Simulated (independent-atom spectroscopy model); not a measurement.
## X-ray fluorescence of KLu₃F₁₀

Material: KLu₃F₁₀, density 7.111 g/cm³ (from a DFT-relaxed cell). Calculated with the Sherman equation for a thick sample under monochromatic light: primary fluorescence only, ideal detector. Only a fixed set of main lines is modelled (Kα, Kβ; from Sc Lℓ, Lη, Lα, Lβ1-4,6,15, Lγ1-3; from Gd Mα and Mβ, which are rough), and Siegbahn partners within 80 eV are merged at their weighted mean. Lines under 1 keV or 0.3 % are left out.

Conditions: 40 keV photons, incidence 45°, take-off 45° from the surface.

```
energy (keV)  assignment  relative intensity  depth (μm)
       1.582    Lu Mα1,2                 2.0        0.71
       1.633       Lu Mβ                0.32        0.38
       6.753       Lu Lℓ                 3.3         5.3
       7.650    Lu Lα1,2               100.0         7.2
       7.857       Lu Lη                 1.9         7.7
       8.607      Lu Lβ4                27.7         9.6
       8.709      Lu Lβ1                91.4         9.9
       8.738      Lu Lβ6                 1.5         9.9
       8.847      Lu Lβ3                38.7          10
       9.048   Lu Lβ2,15                25.7          11
      10.144      Lu Lγ1                10.3         6.2
      10.490    Lu Lγ2,3                 8.3         5.0
```

The depth is the 1/e sampling depth of each line in this geometry.

No peak is listed for K, F: its lines are not excited, lie outside the range or fall under the cut.
